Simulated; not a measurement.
TiPbO3 (P4mm), relaxed and computed with several functionals (plane waves, PAW).

```tsv
functional	a (Å)	c (Å)	V (Å³/atom)	gap (eV)	ΔH_f (eV/atom)
r²SCAN	___	___	___	___	___
PBE	3.839	4.783	14.10	1.98	-2.30
LDA	3.855	4.054	12.05	1.57	-2.44
```

Problem. Fill in the missing entries.

Solution. 
- r²SCAN, a (Å): 3.843
- r²SCAN, c (Å): 4.485
- r²SCAN, V (Å³/atom): 13.25
- r²SCAN, gap (eV): 2.16
- r²SCAN, ΔH_f (eV/atom): -2.51

Relaxed far from the usual cell of the phase: TiPbO3, P4mm (Ti on 1b, Pb on 1a, O on 2c, O on 1b) with r²SCAN; TiPbO3, P4mm (Ti on 1b, Pb on 1a, O on 2c, O on 1b) with PBE. All cells were relaxed under the symmetry of their starts (and spin orders); stability against distortions was not tested throughout. Rows with no word on spin ran without spin polarisation. Spin–orbit coupling is left out wherever it is not named.

Potentials: the earlier of the program's two PAW sets. The files were generated under PBE; for other functionals the program regenerates the frozen cores, and for LDA and PBEsol the local potential too.

The program is a plane-wave DFT code.

Formation energies count from the lowest solids of the elements computed at the same level, not from gases.
